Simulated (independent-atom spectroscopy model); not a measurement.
# X-ray reflectivity of NiO / VO₂ / Si₃N₄ / GaN

Model calculation of the specular X-ray reflectivity by Parratt recursion with Névot-Croce roughness and Henke factors; no beam divergence or background; θ is the grazing angle of incidence, not 2θ. Photon energy 8047.8 eV; layers from the top.

```tsv
layer	density (g/cm³)	thickness (nm)	roughness of its top (nm)
NiO	6.05	3.3	0.27
VO₂	3.96	32.6	0.24
Si₃N₄	3.15	4.28	0.3
GaN	6.15	substrate	0.19
```

(θ (°), log₁₀ R): (0.070, -0.01), (0.090, -0.01), (0.110, -0.01), (0.130, -0.01), (0.150, -0.01), (0.170, -0.02), (0.190, -0.02), (0.210, -0.03), (0.230, -0.03), (0.250, -0.05), (0.270, -0.10), (0.290, -0.47), (0.310, -0.27), (0.330, -1.40), (0.350, -0.49), (0.370, -0.93), (0.390, -1.64), (0.410, -1.04), (0.430, -0.99), (0.450, -1.31), (0.470, -1.90), (0.490, -1.55), (0.510, -1.33), (0.530, -1.42), (0.550, -1.81), (0.570, -2.16), (0.590, -1.82), (0.610, -1.65), (0.630, -1.74), (0.650, -2.09), (0.670, -2.42), (0.690, -2.16), (0.710, -1.97), (0.730, -2.02), (0.750, -2.30), (0.770, -2.65), (0.790, -2.52), (0.810, -2.31), (0.830, -2.31), (0.850, -2.52), (0.870, -2.86), (0.890, -2.87), (0.910, -2.65), (0.930, -2.61), (0.950, -2.77), (0.970, -3.10), (0.990, -3.21), (1.010, -2.99), (1.030, -2.90), (1.050, -3.03)

The reflectivity stays below one half from 0.33° on. Away from its ends the grid shows 9 minima deeper than 0.02 in log₁₀ R, and log₁₀ R is -3.0 at 1.05°.
